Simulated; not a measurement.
All numbers below come from DFT PBE, scalar-relativistic, plane waves, PAW. Settings: cutoff 420 eV, Γ-centred meshes spaced at most about 0.3 Å⁻¹, and about 0.25 Å⁻¹ or finer for metals (2π included), Gaussian smearing. No spin polarisation.

These are static total energies at zero pressure.

Two relaxed structures of AgPb₂:

A.

```
Ag Pb
1.0
     0.00000    3.52717    3.52717
     3.52717    0.00000    3.52717
     3.52717    3.52717    0.00000
Ag Pb
1 2
Direct
  0.00000 0.00000 0.00000
  0.25000 0.25000 0.25000
  0.75000 0.75000 0.75000
```

B.

```
Ag Pb
1.0
    -1.72820    1.72820    6.76706
     1.72820   -1.72820    6.76706
     1.72820    1.72820   -6.76706
Ag Pb
1 2
Direct
  0.00000 0.00000 0.00000
  0.64659 0.64659 0.00000
  0.35341 0.35341 0.00000
```

Question: Which is lower in energy, and by how much?

Answer: B is lower, by 48 meV/atom. A has the fluorite type, space group Fm-3m (No. 225), 29.3 Å³/atom and no gap on its mesh; B has Ag and Pb ordered on fcc sites, space group I4/mmm (No. 139), 26.9 Å³/atom and no gap. Counting all near atoms (those within 1.25 times the shortest distance at each site; a plus sign parts nearer from farther groups), A has Ag 8, Pb 4+6 and B has Ag 12, Pb 12. The denser one is the lower, and pressure would at first widen the difference. Even the lower one lies +0.05 eV/atom against the reference forms of the elements (uncorrected), so neither is stable at this level. In A, around Ag lie 8 Pb at 3.05 Å; around Pb lie 4 Ag at 3.05 Å and 6 Pb at 3.53 Å. In B, Ag has 8 Pb at 3.15 Å and 4 Ag at 3.46 Å; around Pb lie 4 Ag at 3.15 Å, 4 Pb at 3.46 Å, 4 Pb at 3.72 Å and 1 Pb at 3.97 Å. Both come from invented guesses. Checks on A: no imaginary mode at Γ (other wave vectors untested).

These runs have no spin–orbit coupling, which can matter for Pb. Cells relaxed within their symmetry can be saddle points.
